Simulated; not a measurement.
Molecular dynamics on a 1×1×1 supercell (3 atoms) of Na2Te (antifluorite), relaxed with r2SCAN. Forces come from PBEsol: a Nosé-Hoover thermostat at fixed volume, 100 K, steps of 1.5 fs. Spin polarisation is off, nuclei are classical, and the run is far too short for thermal averages.

```yaml
crystal:
  lattice:
    - [0.0, 3.6390806182, 3.6390806182]
    - [3.6390806182, 0.0, 3.6390806182]
    - [3.6390806182, 3.6390806182, 0.0]
  atoms:
    - { symbol: Te, position: [0.0, 0.0, 0.0] }
    - { symbol: Na, position: [0.25, 0.25, 0.25] }
    - { symbol: Na, position: [0.75, 0.75, 0.75] }
kpoints:
  mp_grid: { grid: [4, 4, 4] }
hamiltonian:
  xc: pbesol
scf:
  occupations: { method: fermi_dirac, width: 0.02 }
md:
  ensemble: nvt_nose_hoover
  temperature: 100
  timestep: 1.5
  n_steps: 30
  initial_velocities: maxwell_boltzmann
  seed: 8084
```

Command: `dft run input.yaml --threads 4 --pin off --max-ram 3686MiB --backend cpu --events-out ev --progress --plain --runs-dir out`. Wall time 49 s on 4 threads of Arm Neoverse N1, with other jobs on the host; peak host memory 0.53 GiB.

| step | t (fs) | T (K) | free energy F from step 0 (meV/atom) | kinetic energy (meV/atom) | largest force (eV/Å) |
| --- | --- | --- | --- | --- | --- |
| 0 | 0 | 100 | 0.0 | 8.6 | 0.00 |
| 1 | 1.5 | 100 | 0.0 | 8.6 | 0.01 |
| 2 | 3 | 99 | 0.1 | 8.6 | 0.02 |
| 3 | 4.5 | 99 | 0.1 | 8.5 | 0.03 |
| 4 | 6 | 98 | 0.2 | 8.4 | 0.04 |
| 5 | 7.5 | 96 | 0.3 | 8.3 | 0.05 |
| 6 | 9 | 94 | 0.5 | 8.1 | 0.07 |
| 7 | 10.5 | 93 | 0.6 | 8.0 | 0.08 |
| 8 | 12 | 90 | 0.8 | 7.8 | 0.09 |
| 9 | 13.5 | 88 | 1.1 | 7.6 | 0.10 |
| 10 | 15 | 85 | 1.3 | 7.3 | 0.11 |
| 11 | 16.5 | 82 | 1.6 | 7.1 | 0.12 |
| 12 | 18 | 79 | 1.8 | 6.8 | 0.13 |
| 13 | 19.5 | 75 | 2.1 | 6.5 | 0.14 |
| 14 | 21 | 72 | 2.4 | 6.2 | 0.15 |
| 15 | 22.5 | 68 | 2.8 | 5.9 | 0.16 |
| 16 | 24 | 64 | 3.1 | 5.6 | 0.17 |
| 17 | 25.5 | 60 | 3.4 | 5.2 | 0.18 |
| 18 | 27 | 57 | 3.8 | 4.9 | 0.19 |
| 19 | 28.5 | 52 | 4.1 | 4.5 | 0.20 |
| 20 | 30 | 48 | 4.5 | 4.2 | 0.21 |
| 21 | 31.5 | 44 | 4.8 | 3.8 | 0.22 |
| 22 | 33 | 40 | 5.2 | 3.5 | 0.23 |
| 23 | 34.5 | 36 | 5.5 | 3.1 | 0.24 |
| 24 | 36 | 33 | 5.9 | 2.8 | 0.25 |
| 25 | 37.5 | 29 | 6.2 | 2.5 | 0.26 |
| 26 | 39 | 25 | 6.5 | 2.2 | 0.26 |
| 27 | 40.5 | 22 | 6.8 | 1.9 | 0.27 |
| 28 | 42 | 19 | 7.1 | 1.6 | 0.28 |
| 29 | 43.5 | 16 | 7.4 | 1.4 | 0.28 |
| 30 | 45 | 13 | 7.6 | 1.1 | 0.29 |

The temperature goes from 100 K to 13 K in 45 fs. The thermostat hasn't had time to restore it. The atoms start on their lattice sites with kinetic energy alone, so much of it first passes into potential energy. 

Positions (Å) and forces (eV/Å) at step 30:
```
Te   0.023  -0.018   0.010    -0.199   0.175  -0.107
Na   1.810   1.875   1.805    -0.019  -0.083   0.009
Na   5.339   5.503   5.419     0.218  -0.092   0.098
```
